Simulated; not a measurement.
MgTl:
```xyz
2
Lattice="3.6946 0.0000 0.0000 0.0000 3.6946 0.0000 0.0000 0.0000 3.6946" Properties=species:S:1:pos:R:3 pbc="T T T"
Mg     0.0000     0.0000     0.0000
Tl     1.8473     1.8473     1.8473
```

Relaxed with PBE. Special points in fractions of this cell's reciprocal vectors: Γ (0.000, 0.000, 0.000); X (0.000, 0.500, 0.000); M (0.500, 0.500, 0.000); R (0.500, 0.500, 0.500).

Task: List the band energies nearest the Fermi level at these points for PBE (plane waves, PAW).

Result: In eV from the Fermi level; about four levels below and three above (degenerate sets whole), none deeper than 8.9 eV; … stands for higher levels left out; points with the same levels are listed once.

| k | below | above |
|---|---|---|
| Γ | – | 2.41 2.41 2.41 |
| X | -7.17 -4.66 | 4.57 4.57 5.63 |
| M | -5.39 -2.38 -2.38 -0.33 | 6.96 7.93 … |
| R | -3.72 -0.15 -0.15 -0.15 | 2.00 … |

Space group Pm-3m (CsCl type). The workflow started from a Materials Project entry (that database holds measured and hypothetical structures alike); the Crystallography Open Database files this formula in space group No. 221, but the cells were not matched. Whether it is the stable phase at ambient conditions was not checked. The PBE relaxation kept the symmetry of its start; whether a distortion lowers the energy is not shown. Spin–orbit coupling is left out wherever it is not named.

Potentials: the later of the program's two PAW sets.
